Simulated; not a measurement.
In:
Space group Fd-3m, origin choice 1 (No. 227); a = 6.566 Å, b = 6.566 Å, c = 6.566 Å, α = 90.00°, β = 90.00°, γ = 90.00°

```
atom  site  symmetry       x       y       z
----  ----  --------  ------  ------  ------
In      8b      -43m  0.5000  0.5000  0.5000
```
(The calculation used a cell of 2 atoms; values per cell refer to that cell.)

Relaxed with PBEsol.

Problem. Which orbitals make up the states near the Fermi level in DFT-PBEsol with PAW potentials?

Solution. Within 0.5 eV of the Fermi level: In 5p 93 %, In 5s 6 %. Projections are on Löwdin-orthogonalised atomic valence shells; empty p or d shells of many metals are not among them.

Problem. Tabulate the density of states.

Solution. States/eV per cell of 2 atoms, in 0.25 eV bins, energy from the Fermi level.

| E (eV) | total | In 5p | In 5s | In 4d |
|---|---|---|---|---|
| -7.85 | 0.27 | 0.04 | 0.23 | 0.00 |
| -7.60 | 0.38 | 0.08 | 0.29 | 0.00 |
| -7.35 | 0.47 | 0.12 | 0.35 | 0.00 |
| -7.10 | 0.56 | 0.16 | 0.40 | 0.00 |
| -6.85 | 0.66 | 0.19 | 0.46 | 0.00 |
| -6.60 | 0.79 | 0.24 | 0.54 | 0.01 |
| -6.35 | 1.06 | 0.32 | 0.72 | 0.01 |
| -6.10 | 1.04 | 0.33 | 0.70 | 0.01 |
| -5.85 | 0.90 | 0.30 | 0.59 | 0.01 |
| -5.60 | 0.75 | 0.26 | 0.48 | 0.01 |
| -5.35 | 0.60 | 0.21 | 0.38 | 0.01 |
| -5.10 | 0.40 | 0.15 | 0.24 | 0.00 |
| -4.85 | 0.07 | 0.03 | 0.04 | 0.00 |
| -4.60 | 0.27 | 0.11 | 0.16 | 0.00 |
| -4.35 | 0.54 | 0.22 | 0.31 | 0.01 |
| -4.10 | 0.80 | 0.36 | 0.43 | 0.01 |
| -3.85 | 1.55 | 0.83 | 0.69 | 0.01 |
| -3.60 | 0.88 | 0.46 | 0.41 | 0.01 |
| -3.35 | 0.66 | 0.34 | 0.31 | 0.01 |
| -3.10 | 0.54 | 0.28 | 0.25 | 0.00 |
| -2.85 | 0.45 | 0.23 | 0.21 | 0.00 |
| -2.60 | 0.38 | 0.20 | 0.18 | 0.00 |
| -2.35 | 0.32 | 0.17 | 0.15 | 0.00 |
| -2.10 | 0.28 | 0.14 | 0.13 | 0.00 |
| -1.85 | 0.23 | 0.12 | 0.11 | 0.00 |
| -1.60 | 0.50 | 0.40 | 0.10 | 0.00 |
| -1.35 | 1.46 | 1.32 | 0.12 | 0.01 |
| -1.10 | 1.27 | 1.12 | 0.12 | 0.01 |
| -0.85 | 1.25 | 1.11 | 0.12 | 0.01 |
| -0.60 | 1.41 | 1.28 | 0.12 | 0.01 |
| -0.35 | 1.70 | 1.57 | 0.11 | 0.01 |
| -0.10 | 1.62 | 1.50 | 0.10 | 0.01 |
| 0.15 | 1.51 | 1.41 | 0.08 | 0.01 |
| 0.40 | 1.42 | 1.33 | 0.07 | 0.01 |
| 0.65 | 1.33 | 1.25 | 0.06 | 0.01 |
| 0.90 | 1.24 | 1.19 | 0.04 | 0.01 |
| 1.15 | 0.96 | 0.92 | 0.03 | 0.01 |
| 1.40 | 0.59 | 0.56 | 0.02 | 0.00 |
| 1.65 | 0.40 | 0.38 | 0.01 | 0.00 |
| 1.90 | 0.26 | 0.25 | 0.01 | 0.00 |
| 2.15 | 0.14 | 0.13 | 0.00 | 0.00 |
| 2.40 | 0.10 | 0.07 | 0.03 | 0.00 |
| 2.65 | 0.48 | 0.27 | 0.17 | 0.00 |
| 2.90 | 0.87 | 0.50 | 0.30 | 0.01 |
| 3.15 | 1.24 | 0.74 | 0.40 | 0.01 |
| 3.40 | 1.98 | 1.19 | 0.62 | 0.01 |
| 3.65 | 1.93 | 1.18 | 0.57 | 0.01 |
| 3.90 | 1.34 | 0.81 | 0.38 | 0.01 |
| 4.15 | 1.06 | 0.65 | 0.26 | 0.00 |
| 4.40 | 1.27 | 0.79 | 0.29 | 0.00 |
| 4.65 | 1.85 | 1.31 | 0.26 | 0.01 |

The start of the workflow was typed in or built on a structure type; neither database checked (COD, Materials Project) lists it. It is not the phase usual at ambient conditions (space group No. 139). The cell was relaxed with PBEsol under the symmetry of its start. At this level the phase is mechanically unstable. The volume moved by -16 % from the start of the relaxation. Scalar-relativistic: spin–orbit coupling is off unless named, which matters more the heavier the elements.

Potentials: the earlier of the program's two PAW sets. The files were generated under PBE; for other functionals the program regenerates the frozen cores, and for LDA and PBEsol the local potential too.
